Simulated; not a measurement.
N in space group P6_3/mmc (No. 194; N on 4f) under volume change, DFT-r²SCAN with PAW potentials, shape and atoms relaxed at each volume.

```
V (Å³/atom)  E − E(relaxed) (meV/atom)  P (GPa)  gap on the k-mesh (eV)
-----------  -------------------------  -------  ----------------------
23.584                               …        …                       …
24.362                             0.3     0.06                    8.04
25.139                             0.1     0.02                    8.10
25.917                             0.0     0.00                    8.16
26.694                             0.1    -0.03                    8.21
27.472                               …        …                       …
28.249                             0.4    -0.05                    8.30
```

Q: What belongs in the gaps?

A: 
- 27.472, E − E(relaxed) (meV/atom): 0.2
- 27.472, P (GPa): -0.04
- 27.472, gap on the k-mesh (eV): 8.26
- 23.584, E − E(relaxed) (meV/atom): 0.7
- 23.584, P (GPa): 0.11
- 23.584, gap on the k-mesh (eV): 7.98

Q: What does a third-order Birch–Murnaghan fit give for V₀, B₀ and B′?

A: V₀ = 25.75 Å³/atom, B₀ = 0.8 GPa, B′ = 9.9.

Q: How does the gap respond to pressure near equilibrium?

A: dE_g/d ln V ≈ 1.8 eV, so dE_g/dP = −(dE_g/d ln V)/B₀ ≈ -2100 meV/GPa (for the gap sampled on this mesh).

The workflow started from a Materials Project entry (that database holds measured and hypothetical structures alike); the Crystallography Open Database copy checked does not list it. It is an ordered crystal of N₂ molecules that all stand along c: neither the low-temperature α phase (space group No. 205) nor β-N₂, which shares P6_3/mmc but has disordered molecular orientations. The r²SCAN relaxation kept the symmetry of its start. At this level the phase is mechanically unstable. The substance is a gas or liquid at ambient conditions. A crystal of weakly bound molecules computed without a dispersion correction: the cell and the soft elastic constants depend strongly on that.

Potentials: the later of the program's two PAW sets.
